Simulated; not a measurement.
As2Ru in space group Pnnm (No. 58; As on 4g, Ru on 2a), plane-wave PAW PBE, all energies at zero smearing, with the estimated change up to a 700 eV cutoff added, with one set of potentials and settings (totals compare only within such a set). Cell of 6 atoms (4 As, 2 Ru): -31184.351 eV.

```tsv
element	reference phase	E (eV/atom)
As	R-3m, 2 atoms in the cell	-4856.1443
Ru	P6_3/mmc, 2 atoms in the cell	-5878.7331
```

Formation energy per atom, worked out: (-31184.351 − 4×(-4856.1443) − 2×(-5878.7331))/6 = -0.385 eV/atom (-37 kJ per mol of atoms), at 0 K, without zero-point energy or fitted corrections.

The workflow started from a Materials Project entry (that database holds measured and hypothetical structures alike); the Crystallography Open Database files this formula in space group No. 58, but the cells were not matched. Its standing as an ambient phase is unchecked. The PBE relaxation kept the symmetry of its start; its stability against distortions is not shown here. No spin polarisation was allowed. The references are the lowest solids computed at this level, not always the standard phases.

Potentials: the earlier of the program's two PAW sets.
